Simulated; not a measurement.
YN (rock salt, Fm-3m) at seven volumes, r²SCAN (plane waves, PAW), scaled uniformly. One row is withheld.

```
V (Å³/atom)  P (GPa)  gap on the k-mesh (eV)
-----------  -------  ----------------------
13.349         19.45                    0.40
13.789         11.93                    0.47
14.229          5.49                    0.53
14.669         -0.01                    0.58
15.109             ?                       ?
15.549         -8.76                    0.67
15.989        -12.21                    0.71
```

Fit the shown pressures and predict the withheld one.

P = (3/2)B₀(x^(7/2) − x^(5/2))[1 + (3/4)(B′ − 4)(x − 1)] with x = (V₀/V)^(2/3). Least squares on the six rows gives V₀ = 14.668 Å³/atom, B₀ = 170 GPa, B′ = 4.17. At V = 15.109, x = 0.9804 and P = -4.73 GPa. The run itself gave -4.72 GPa.

Do the same for the gap.

A parabola in y = ln(V/V₀) gives E_g = 0.58 + (1.7)y + (-2)y² eV; at y = 0.0296 that is 0.63 eV. The run gave 0.63 eV.

The cell was relaxed with r²SCAN under the symmetry of its start. The run is not spin-polarised. Spin–orbit coupling is left out wherever it is not named.

Potentials: the later of the program's two PAW sets.
